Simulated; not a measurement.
VO2 (rutile)

```xyz
6
Lattice="4.5364 0.0000 0.0000 0.0000 4.5364 0.0000 0.0000 0.0000 2.8019" Properties=species:S:1:pos:R:3 pbc="T T T"
V      2.2682     2.2682     0.0000
V      0.0000     0.0000     1.4009
O      3.1803     3.1803     1.4009
O      1.3560     1.3560     1.4009
O      3.6242     0.9121     0.0000
O      0.9121     3.6242     0.0000
```

The volume is varied about the relaxed value V₀ at fixed cell shape. The atoms relax within the cell's symmetry.

The numbers are results of PBEsol (plane waves to 420 eV, PAW, scalar-relativistic), not measurements. k mesh 8×8×13 (Γ-centred), Fermi-Dirac smearing 0.05 eV. E stands for the smeared free energy. Compression counts positive. With the shape held, the modulus is that of even scaling; a crystal free to change shape is softer. Relaxed VO2 ends ferromagnetic. The relaxation of VO2 began in P2_1/c and ended in this group. This is a high-temperature form of VO2. VO2 is run spin-polarised and with no Hubbard U. VO2 was relaxed with its symmetry unable to fall. Other magnetic orders were not checked, so this need not be the ground state. ΔE is measured from the relaxed starting cell.

```tsv
V (Å³/atom)	ΔE (meV/atom)	moment (μB/cell)	P (GPa)
8.649	90	1.66	33.2
8.809	61	1.74	26.3
8.969	38	1.81	20.0
9.129	20	1.87	14.3
9.290	9	1.91	9.1
9.450	2	1.95	4.3
9.610	0	1.97	0.0
9.770	2	1.98	-3.9
9.930	8	1.99	-7.5
10.090	17	1.99	-10.7
10.251	29	2.00	-13.6
10.411	44	2.00	-16.2
10.571	61	2.00	-18.5
```

Derived quantities:

| Quantity | Result |
|---|---|
| Pressure at the smallest volume | 33.2 GPa |
| Energy cost of the largest compression | 90 meV/atom |
| Energy cost of the largest expansion | 61 meV/atom |
| Bulk modulus at fixed cell shape B₀ (third-order Birch-Murnaghan fit) | 246 GPa |
| Pressure derivative B₀′ (fit) | 4.7 |
| Equilibrium volume of the fit | 9.61 Å³/atom |
| Pressure for 5 % compression (fit) | 14.3 GPa |

(Under strain, the slope of the energy per volume gives the stress and its curvature an elastic modulus.)
